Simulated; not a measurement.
# Formation energy of Th2Te in the antifluorite structure

The computed numbers are results of LDA, scalar-relativistic (no spin polarisation) in a plane-wave PAW code at 420 eV, Γ-centred 8×8×8 mesh, 0.05 eV Gaussian smearing. The datasets are the program's generated set soft_2.

The cell came from substitution into a structure type; whether the compound takes it is for experiment to say.

The structure is cubic, space group Fm-3m (No. 225). Conventional cell: a = 7.300 Å, b = 7.300 Å, c = 7.300 Å, α = 90.00°, β = 90.00°, γ = 90.00°. Th (site symmetry -43m) has 4 Te at 3.16 Å as nearest neighbours. Around Te (site symmetry m-3m) lie 8 Th at 3.16 Å. (Neighbours are counted to 15 % beyond the shortest distance.)

The elements were computed in their standard states with the same datasets, cutoff and functional (metals past bismuth relaxed, though not below 94.5 % of their measured volumes, the rest of the way estimated from pressure and bulk modulus). Absolute energies hang on the potentials; compare differences alone.

Energy of the relaxed cell (3 atoms, smearing extrapolated to zero): -32572.559 eV. Elements, in eV/atom: Th -12872.385, Te -6827.198.

Q: What is the formation energy?

A: [-32572.559 − (2 × -12872.385 + 1 × -6827.198)] / 3 = -0.20 eV/atom, or -19 kJ per mole of atoms.

The value is for 0 K, without zero-point energy. A negative value shows stability against the elements alone, not against other compounds or structures.

A formal count (Th⁴⁺, Te²⁻) leaves 6 electrons a formula unit beyond the anions' closed shells. They go into the bands above the anion p states, which fits the metal found.

For elements this heavy, spin–orbit coupling would shift levels and gaps; it isn't included here.

Time and hardware: 5 of the runs behind this (LDA single point; inputs of 3 atoms) took 2.5 to 11 s of wall time each (median 2.7 s), on 4 threads (processor not recorded). Launch command: `dft run input.yaml --threads 4 --pin off --max-ram 4096MiB --backend cpu --events-out ev --progress --plain --runs-dir out`. The program was a development build.
